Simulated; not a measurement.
In PBEsol (plane waves, PAW), Si3N4 in the hexagonal phase (P6_3/m; Si on 6h, N on 2d, N on 6h) relaxes to a = 7.625 Å, c = 2.910 Å. Si has 4 nearest neighbours from 1.73 Å (tetrahedral); N on 2d has 3 nearest neighbours from 1.73 Å (trigonal planar); N on 6h has 3 nearest neighbours from 1.74 Å (trigonal planar). Its formation energy from the elements is -1211 meV/atom, with no fitted shifts.

It is gapped at this level: 4.19 eV (indirect). The valence maximum lies on the Γ–A line, 33 % of the way from Γ and the conduction minimum at Γ. HSE06 on the same cell gives 5.76 eV. Electrons at the band edge weigh 0.22, 1.4, 1.4 mₑ (principal values). The hole mass is 0.82, 0.82, 1.8 mₑ (principal values).

An equation-of-state fit gives a bulk modulus of 2420 kbar. The relaxed-ion elastic constants in GPa are C11 = 408, C12 = 191, C13 = 114, C33 = 532, C44 = 96.6. The elastic constants imply a Debye temperature near 924 K. Perturbation theory gives ε∞ = 4.29 (xx = yy), 4.37 (zz). Letting the ions move raises it to ε0 = 8.29 (xx = yy), 8.25 (zz). Born charges are Si +3.38, N -2.55 to -2.53 e. The phonon dispersion is stable (no imaginary branch). Without the LO–TO term the highest mode at Γ lies at 31.19 THz.

Symmetry was held in the PBEsol relaxation. The references are the lowest solids computed at this level, not always the standard phases (solids in place of the gases).

Potentials: the earlier of the program's two PAW sets. The files were generated under PBE; for other functionals the program regenerates the frozen cores, and for LDA and PBEsol the local potential too.
